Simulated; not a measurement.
TiSiB:
```
CELL_PARAMETERS angstrom
      1.63758    -6.57619     0.00000
      1.63758     6.57619     0.00000
      0.00000     0.00000     3.05083
ATOMIC_POSITIONS crystal
  Si 0.70144 0.29856 0.25000
  Si 0.29856 0.70144 0.75000
  B  0.46814 0.53186 0.75000
  B  0.53186 0.46814 0.25000
  Ti 0.09343 0.90657 0.75000
  Ti 0.90657 0.09343 0.25000
```

Relaxed with PBEsol. Special points in fractions of this cell's reciprocal vectors: Γ (0.000, 0.000, 0.000); Y (-0.500, 0.500, 0.000); C0 (-0.266, 0.734, 0.000); Σ0 (0.266, 0.266, 0.000); Z (0.000, 0.000, 0.500); A0 (0.266, 0.266, 0.500); E0 (-0.266, 0.734, 0.500); T (-0.500, 0.500, 0.500); S (0.000, 0.500, 0.000); R (0.000, 0.500, 0.500).

Question: List the band energies nearest the Fermi level at these points for plane-wave PAW PBEsol.

Answer: In eV from the Fermi level; about four levels below and three above (degenerate sets whole), none deeper than 8.9 eV; points with the same levels are listed once.

```tsv
k	below	above
Γ	-1.84 -1.49 -1.39 -1.19	0.08 1.97 2.07
Y	-1.53 -1.41 -1.08 -0.40	0.28 1.18 1.81
C0	-3.56 -3.30 -2.95 -0.68	0.27 0.28 1.06
Z	-2.13 -2.13 -1.25 -1.25	1.43 1.43 1.51 1.51
A0	-2.63 -2.63 -1.35 -1.35	2.80 2.80 3.16 3.16
T	-2.36 -2.36 -2.03 -2.03	0.73 0.73 1.80 1.80
S	-4.45 -3.31 -2.44 -0.86	0.27 0.33 1.06
R	-2.64 -2.64 -1.31 -1.31	2.75 2.75 3.15 3.15
```

Space group Cmcm. The start of the workflow was typed in or built on a structure type; neither database checked (COD, Materials Project) lists it. Whether it is the stable phase at ambient conditions was not checked. The PBEsol relaxation kept the symmetry of its start; its stability against distortions is not shown here. The run is not spin-polarised.

Potentials: the earlier of the program's two PAW sets. The files were generated under PBE; for other functionals the program regenerates the frozen cores, and for LDA and PBEsol the local potential too.
